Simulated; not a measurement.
C in space group Fd-3m (No. 227; C on 8b, C on 32e) at seven volumes, DFT-r²SCAN with PAW potentials, atoms relaxed at each in a fixed cubic cell. One row is withheld.

| V (Å³/atom) | P (GPa) | gap on the k-mesh (eV) |
|---|---|---|
| 20.051 | ? | ? |
| 20.712 | 6.07 | 5.22 |
| 21.373 | 2.82 | 5.20 |
| 22.034 | 0.00 | 5.13 |
| 22.695 | -2.44 | 5.07 |
| 23.356 | -4.57 | 5.01 |
| 24.017 | -6.40 | 4.95 |

Task: Fit the shown pressures and predict the withheld one.

Result: P = (3/2)B₀(x^(7/2) − x^(5/2))[1 + (3/4)(B′ − 4)(x − 1)] with x = (V₀/V)^(2/3). Least squares on the six rows gives V₀ = 22.034 Å³/atom, B₀ = 87.4 GPa, B′ = 3.75. At V = 20.051, x = 1.0649 and P = 9.83 GPa. The run itself gave 9.82 GPa.

Task: Do the same for the gap.

Result: A parabola in y = ln(V/V₀) gives E_g = 5.13 + (-1.8)y + (-4)y² eV; at y = -0.0943 that is 5.26 eV. The run gave 5.20 eV, so the parabola does not carry over to this volume; the edges may move to other bands or points.

The start of the workflow was typed in or built on a structure type. It is a hypothetical form of carbon, not diamond itself: diamond's network with a C≡C unit put into every bond. Symmetry was held in the r²SCAN relaxation; its stability against distortions is not shown here.

Potentials: the earlier of the program's two PAW sets. The files were generated under PBE; for other functionals the program regenerates the frozen cores, and for LDA and PBEsol the local potential too.
